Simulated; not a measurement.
Input:

Input:
```yaml
crystal:
  lattice:
    - [0.0, 2.7554616184, 2.7554616184]
    - [2.7554616184, 0.0, 2.7554616184]
    - [2.7554616184, 2.7554616184, 0.0]
  atoms:
    - { symbol: Li, position: [0.0, 0.0, 0.0] }
    - { symbol: Br, position: [0.5, 0.5, 0.5] }
kpoints:
  mp_grid: { grid: [9, 9, 9] }
  band_path:
    path:
      - [[0.0, 0.0, 0.0], [0.5, 0.0, 0.5], [0.625, 0.25, 0.625]]  # Γ-X-U
      - [[0.375, 0.375, 0.75], [0.0, 0.0, 0.0], [0.5, 0.5, 0.5], [0.5, 0.25, 0.75], [0.5, 0.0, 0.5]]  # K-Γ-L-W-X
      - [VBM, CBM]
    npoints: 18
basis: { xc_grid: 2 }
hamiltonian:
  xc: pbe
  pseudopotentials: { kind: paw }
scf:
  n_extra_bands: 8
  convergence: { dr2_threshold: 0.0000000001 }
  occupations: { method: fixed }
checkpoint: { write: static.run }
output:
  forces: true
  stress: true
  eigenvalues: true
  cutoff_correction: 700 eV
  dos:
    e_range: [-15.0, 12.0]
    de: 0.05
    nscf_kmesh: { grid: [13, 13, 13] }
    projected: { site_lists: { cell: [Br, Li] } }
```

Output (shortened):

```
Pseudopotential: Li, paw, valence charge 3
Pseudopotential: Br, paw, valence charge 7
Functional definition: PBE
Crystal: 2 atoms, lattice volume = 41.842 Å³
Basis set: ecut = 420 eV, 869 PW (Γ), exchange–correlation on 54×54×54 points (8 copies of the dense FFT grid, shifted against one another)
Bands: 13, of which v1, the nominal top of the filled ones, is band 5 counted from 1 (4 counted from 0)
Symmetry: 48 space group operations
Space group: Fm-3m (ITA 225), of the structure as read, at distance tolerance 3.5e-5 Å
k-points: 35 of 729
SCF iter   1: F=—  HF=-2990.959458 eV  |F-HF|=—  |Δ(HF+E_count)|=         —  Δρ=3.34e-4  dr2=7.33e-5  ethr=1.77e-3  ⟨swp⟩=5.9  Hψ=2430  notcnv=0  defer=200
preconditioner: auto → none
SCF iter   2: F=—  HF=-2990.959457 eV  |F-HF|=—  |Δ(HF+E_count)|=   1.27e-6  Δρ=1.82e-4  dr2=2.31e-5  ethr=7.33e-7  ⟨swp⟩=3.1  Hψ=1038  notcnv=0  defer=205
SCF iter   3: F=—  HF=-2990.959456 eV  |F-HF|=—  |Δ(HF+E_count)|=   1.22e-6  Δρ=1.61e-4  dr2=1.82e-5  ethr=2.31e-7  ⟨swp⟩=2.0  Hψ=567  notcnv=0  defer=205
SCF iter   4: F=—  HF=-2990.959449 eV  |F-HF|=—  |Δ(HF+E_count)|=   6.61e-6  Δρ=5.49e-5  dr2=2.16e-6  ethr=1.82e-7  ⟨swp⟩=1.9  Hψ=472  notcnv=0  defer=185
SCF iter   5: F=—  HF=-2990.959449 eV  |F-HF|=—  |Δ(HF+E_count)|=   7.25e-8  Δρ=1.20e-5  dr2=1.02e-7  ethr=2.16e-8  ⟨swp⟩=2.1  Hψ=487  notcnv=0  defer=120
SCF iter   6: F=—  HF=-2990.959447 eV  |F-HF|=—  |Δ(HF+E_count)|=   1.77e-6  Δρ=1.32e-6  dr2=1.18e-9  ethr=1.02e-9  ⟨swp⟩=2.4  Hψ=467  notcnv=0  defer=106
SCF iter   7: F=-2990.959447 eV  HF=-2990.959447 eV  |F-HF|=1.36e-12  |Δ(HF+E_count)|=  4.44e-10  Δρ=9.09e-8  dr2=3.31e-12  ethr=1.00e-12  ⟨swp⟩=10.0  Hψ=2902  notcnv=0
SCF 1 converged in 7 iterations: F = -2990.959447 eV  dr2 = 3.31e-12
NSCF: frozen V_eff on 16 k-points
NSCF: frozen V_eff on 16 k-points
NSCF: frozen V_eff on 11 k-points
NSCF: frozen V_eff on 2 k-points
NSCF: frozen V_eff on 8 k-points
NSCF: frozen V_eff on 8 k-points
NSCF: frozen V_eff on 8 k-points
NSCF: frozen V_eff on 8 k-points
NSCF: frozen V_eff on 129 k-points
NSCF: frozen V_eff on 84 k-points
SCF converged after 7 iterations
Free energy (F): -2990.959447 eV
Harris-Foulkes:  -2990.959447 eV  (|F-HF|=1.36e-12)
Internal energy: -2990.959447 eV  (E = F + TS)
E sigma→0 (E₀):  -2990.959447 eV
Estimated correction to a cutoff of 700 eV: -0.000877 eV
Fermi energy:    1.994769 eV
--- Per-component energies (eV) ---
  E_band       = -102.543861
  E_kinetic    = 155.556527
  E_local      = -313.144437  (includes V_loc(G=0)·N_el)
  E_nonlocal   = 37.097991
  E_hartree    = 80.279977
  E_xc         = -275.912113
  E_vxc        = -118.272336  (∫ρ·V_xc dr)
  E_paw        = -2267.624634  (= ΣΔE_a)
  E_vpaw       = -24.341564  (= ΣTr[D̂ρ^β])
  E_aug_tail   = 0.000022  (compensation charges beyond the density's cutoff)
  E_ewald      = -407.212781
  E_smearing   =  0.000000  (= −TS)
  E_closure    = 0.000000  (closes the sum)
  Σ components = -2990.959447   (vs F -2990.959447, Δ=0.00e0)
  [band-id]    e_kinetic+e_local+e_nonlocal+2·e_hartree+e_vxc+e_vpaw+e_augmentation_tail = -102.543842   (vs E_band -102.543861, Δ=1.91e-5)
--- Forces (eV/Å), atoms counted from 1 ---
  atom   1  Li     0.00000000     0.00000000     0.00000000
  atom   2  Br     0.00000000     0.00000000     0.00000000
  max |Σ_I F_I| component: 0.0 eV/Å
--- Stress (GPa, compression-positive) ---
        0.000344       0.000000       0.000000
        0.000000       0.000344       0.000000
        0.000000       0.000000       0.000344
  P = ⅓ Tr σ = 0.0003 GPa (0.003 kbar)
--- Band table (eV; the first three rows and the last of 35) ---
  k-point 0: bands = ["-42.4007", "-11.4201", "1.9942", "1.9942", "1.9942", "6.9094", "12.5034", "12.5034", "12.5034", "14.2056", "14.2056", "14.2056", "15.2036"]
  k-point 1: bands = ["-42.4006", "-11.3703", "1.5218", "1.9607", "1.9607", "7.3456", "11.8478", "12.4026", "12.4026", "13.4085", "13.4085", "14.5330", "16.7816"]
  k-point 2: bands = ["-42.4003", "-11.2394", "0.5722", "1.8799", "1.8799", "7.9107", "11.4301", "11.4301", "11.5747", "14.0436", "14.0436", "14.8635", "19.1187"]
  k-point 34: bands = ["-42.3994", "-10.7864", "-0.2753", "0.0597", "0.9455", "9.8140", "10.4588", "11.0601", "12.0907", "15.4983", "16.1125", "19.4908", "19.7124"]
```

Cost: very roughly 4 core-seconds on shared cores.

The PBE relaxation kept the symmetry of its start. Scalar-relativistic: spin–orbit coupling is off unless named, which matters more the heavier the elements.

Potentials: the later of the program's two PAW sets.

The program is a plane-wave DFT code.
